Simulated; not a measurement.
HfC (rock salt), relaxed and computed with several functionals (plane waves, PAW).

```csv
functional,a (Å),ΔH_f (eV/atom)
r²SCAN,[?],[?]
PBE,4.651,-0.92
LDA,4.572,-1.01
```

### Question
What belongs in the gaps?

### Answer

- r²SCAN, a (Å): 4.641
- r²SCAN, ΔH_f (eV/atom): -1.08

All cells were relaxed under the symmetry of their starts (and spin orders); stability against distortions was not tested throughout. Rows with no word on spin ran without spin polarisation. Scalar-relativistic: spin–orbit coupling is off unless named, which matters more the heavier the elements.

Potentials: the later of the program's two PAW sets.

The program is a plane-wave DFT code.

Formation energies count from the lowest solids of the elements computed at the same level, not from gases.
